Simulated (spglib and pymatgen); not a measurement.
Space group F-43m (No. 216); a = 5.939 Å, b = 5.939 Å, c = 5.939 Å, α = 90.00°, β = 90.00°, γ = 90.00°

```json
[
 {"atom": "Hg", "site": "4a", "symmetry": "-43m", "x": "0.0000", "y": "0.0000", "z": "0.0000"},
 {"atom": "S", "site": "4c", "symmetry": "-43m", "x": "0.2500", "y": "0.2500", "z": "0.2500"}
]
```

Do the factor-group analysis of the Γ-point phonons.

Point group -43m, 2 atoms in the primitive cell, 6 modes. Γ = 2T2. Acoustic: T2. IR active: T2. Raman active: T2. Silent: none. (Labels as in phonopy's character tables, standard setting.)

Coordinates from mp-1123 of the Materials Project (computed, not measured). By spglib and pymatgen, symprec 0.01 Å.
